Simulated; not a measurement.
According to the unnamed program at the PBE level (PAW), P in the simple cubic structure (Pm-3m) relaxes to a = 2.442 Å. P has 6 nearest neighbours from 2.44 Å (octahedral).

Electronic character: metallic (no gap).

The bulk modulus is 110 GPa. The relaxed-ion elastic constants in GPa are C11 = 267, C12 = 36.4, C44 = 67.2. The elastic constants imply a Debye temperature near 655 K.

This is a known high-pressure phase of the composition, computed here at zero pressure and temperature. The PBE relaxation kept the symmetry of its start; its stability against distortions is not shown here. As this level gives no gap, shear constants depend on the k-mesh and smearing (Fermi–Dirac, 0.1 eV here). On the denser mesh and wider smearing of the elastic run this cell carries a stress of 0.6 GPa.

Potentials: the later of the program's two PAW sets.
